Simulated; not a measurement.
The relaxed structure here is a generated cell of Te: the first start was made by placing the elements on the sites of a structure type, and the end was not matched to a known phase here, so it may be hypothetical. Known forms of Te include space group No. 152.

The end point of a relaxation of Te. These are PBEsol (plane waves to 420 eV, PAW, scalar-relativistic) values and carry that method's errors.

```cif
data_Te2
_chemical_formula_sum 'Te2'
_space_group_name_H-M_alt 'P 1'
_space_group_IT_number 1
_cell_length_a 3.94267
_cell_length_b 3.94267
_cell_length_c 4.38717
_cell_angle_alpha 90.000
_cell_angle_beta 90.000
_cell_angle_gamma 120.000
loop_
_space_group_symop_operation_xyz
  'x, y, z'
loop_
_atom_site_label
_atom_site_type_symbol
_atom_site_fract_x
_atom_site_fract_y
_atom_site_fract_z
_atom_site_occupancy
Te1 Te 0.33333 0.66667 0.25000 1
Te2 Te 0.66667 0.33333 0.75000 1
```

Question: Determine the symmetry and give the standard cell with its independent sites.

Answer: Space group P6₃/mmc (No. 194); a = b = 3.943 Å, c = 4.387 Å, α = β = 90.00°, γ = 120.00°

```tsv
atom	site	symmetry	x	y	z
Te	2c	-6m2	0.3333	0.6667	0.2500
```

Question: Give the shortest distances between elements (the closest pairs, up to four, under 3.6 Å).

Answer: Te–Te 3.16 Å.

The volume per atom comes out as 29.53 Å³. The density is 7.18 g/cm³. The band gap comes out as zero (metallic). The density of states at the Fermi level is about 0.60 states/eV/atom (0.05 eV Fermi–Dirac broadening, 14×14×11 k-mesh).

No spin polarisation in the result.

The run could not lose the symmetry of its start, so the end can be a saddle point.

All atoms sit on sites fixed by symmetry, so only the cell could relax.
